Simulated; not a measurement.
# Structures of Be2Ge: which is lowest?

Plane-wave DFT with scalar-relativistic PAW potentials, cutoff 420 eV, Γ-centred meshes chosen by cell and gap, Gaussian smearing with energies taken to zero width. Every cell was relaxed (cell and atoms) in a run of its own, within the symmetry of its start. Functional: PBE.

Relaxed structures (starts from databases or built by putting these elements on another compound's sites):
A. P6/mmm, 3 atoms in the computed cell, a = 3.636 Å, c = 3.144 Å; sites (symmetry × multiplicity) Ge 6/mmm × 1, Be -6m2 × 2; start: built
B. Fm-3m, 3 atoms in the computed cell, a = 5.372 Å; sites (symmetry × multiplicity) Be -43m × 8, Ge m-3m × 4; start: built
C. P3_121, 9 atoms in the computed cell, a = 6.013 Å, c = 3.853 Å; sites (symmetry × multiplicity) Be 1 × 6, Ge .2. × 3; start: built

Task: Rank them by energy. Could pressure change the order?

Result:
```csv
structure,group,E − E(lowest) (meV/atom),V (Å³/atom),gap on mesh (eV)
B,Fm-3m,0.0,12.92,0.00
C,P3_121,145,13.40,0.00
A,P6/mmm,244,12.00,0.00
```

B is lowest, 145 meV/atom under C. A is denser by 0.92 Å³/atom, so pressure favours it: ΔE/ΔV, with ΔE in eV and 1 eV/Å³ = 160.2 GPa, gives about 43 GPa for equal enthalpy if both cells were rigid; at such pressures compression changes ΔV much, so this is a scale only. Other structures may lie lower than all of these, and vibrations aren't counted.

Time and hardware: 3 timed runs behind this (PBE cell relaxation; inputs of 3 to 9 atoms) needed 24 s to 3 min of wall time each, on one thread of Arm Neoverse V1 (where recorded). Launch command of the longest: `dft run input.yaml --threads 1 --pin off --max-ram 2560MiB --backend cpu --events-out ev --progress --plain --runs-dir out`. Some hosts were shared with other jobs. The program was a development build.
